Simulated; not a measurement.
A geometry of TiO2 away from equilibrium: the start of the relaxation of a generated cell, TiO2 placed in the baddeleyite structure type. These are PBEsol (plane waves to 420 eV, PAW, scalar-relativistic) values and carry that method's errors. Γ-centred k-mesh 4×4×4 on the run's cell (coarser than for final values), Fermi–Dirac smearing 0.05 eV.

```xyz
12
Lattice="4.8287 0.0000 0.0000 0.0000 4.8860 0.0000 -0.7996 0.0000 4.9205" Properties=species:S:1:pos:R:3 pbc="T T T"
Ti     1.1633     0.1930     1.0249
Ti     3.2656     2.6360     1.4353
Ti     2.8658     4.6930     3.8956
Ti     0.7635     2.2500     3.4852
O      0.0624     1.6207     1.6961
O      4.3665     4.0637     0.7642
O      3.9667     3.2653     3.2244
O     -0.3374     0.8223     4.1564
O      1.7878     3.6982     2.3579
O      2.6411     1.2552     0.1023
O      2.2413     1.1878     2.5626
O      1.3880     3.6308     4.8182
```

Q: Predict the force on each atom, in eV/Å.

A: 
| atom | Fx | Fy | Fz |
|---|---|---|---|
| Ti1 | 0.10 | 0.51 | 0.19 |
| Ti2 | -0.10 | 0.51 | -0.19 |
| Ti3 | -0.10 | -0.51 | -0.19 |
| Ti4 | 0.10 | -0.51 | 0.19 |
| O5 | -0.22 | 0.01 | -0.16 |
| O6 | 0.22 | 0.01 | 0.16 |
| O7 | 0.22 | -0.01 | 0.16 |
| O8 | -0.22 | -0.01 | -0.16 |
| O9 | -0.21 | 0.15 | -0.21 |
| O10 | 0.21 | 0.15 | 0.21 |
| O11 | 0.21 | -0.15 | 0.21 |
| O12 | -0.21 | -0.15 | -0.21 |

Q: What is the pressure?

A: -3.9 GPa, compression positive.

Q: How far above the relaxed end point is this geometry?

A: 0.01 eV/atom; the path ends in P2₁/c (No. 14) (AFLOW prototype A2B_mP12_14_2e_e (C43, as in ZrO2)).

No spin polarisation in the result.

The run could not lose the symmetry of its start.

The first start was generated by placing the elements on the sites of a structure type. A measured structure of TiO2 has the same space group, P2₁/c (No. 14); the sites were not compared with it. Another known form has space group No. 61.
